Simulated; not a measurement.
## How far is this K2C from the hull?

Computed with DFT PBE, scalar-relativistic, plane waves, PAW. Settings: cutoff 420 eV, Γ-centred meshes spaced at most about 0.3 Å⁻¹, and about 0.25 Å⁻¹ or finer for metals (2π included), Gaussian smearing. Spin is collinear in cells that carry moments; the others ran without spin or lost their moments.

The zero of energy is the elements' standard structures at the same level; no fitted shifts are applied.

These are static total energies at zero pressure. The reference form of C is held partly by dispersion forces, which this level lacks. Another magnetic order may lie lower.

The competitors are the elements and 2 reference phases of this chemical system (from databases or known types: KC, KC8), relaxed at the same level; some compounds that the Crystallography Open Database lists (KC10) aren't among them, so the margin is a lower bound.

The candidate was reached from: random cell.

```cif
data_structure
_symmetry_space_group_name_H-M 'P 1'
_symmetry_Int_Tables_number 1
_cell_length_a 5.0412
_cell_length_b 5.0412
_cell_length_c 3.8395
_cell_angle_alpha 90.000
_cell_angle_beta 90.000
_cell_angle_gamma 90.000
_cell_volume 97.58
loop_
_atom_site_label
_atom_site_type_symbol
_atom_site_fract_x
_atom_site_fract_y
_atom_site_fract_z
_atom_site_occupancy
K1 K 0.00000 0.50000 0.50000 1
K2 K 0.50000 0.00000 0.50000 1
C1 C 0.50000 0.50000 0.00000 1
```

Task: Into what would it decompose?

Result: Its formation energy is 1.472 eV/atom. The lowest competing mixture at this composition is this:

```json
{"phase": "K", "space group": "-", "source": "element", "share of atoms": "0.6250", "ΔE_f (eV/atom)": "-0.0013"}
{"phase": "KC8", "space group": "Fddd (No. 70)", "source": "Materials Project", "share of atoms": "0.3750", "ΔE_f (eV/atom)": "-0.032"}
```

The lowest database cell of K (-0.0013) lies slightly below the reference, hence the non-zero entry.

The mixture lies at -0.013 eV/atom, and the candidate lies at least 1.48 eV/atom above it. The candidate matches no cell in the subsets of the Crystallography Open Database and the Materials Project at hand. The margin is far too high for a likely synthesis. It carries parallel moments up to 1.8 μB.
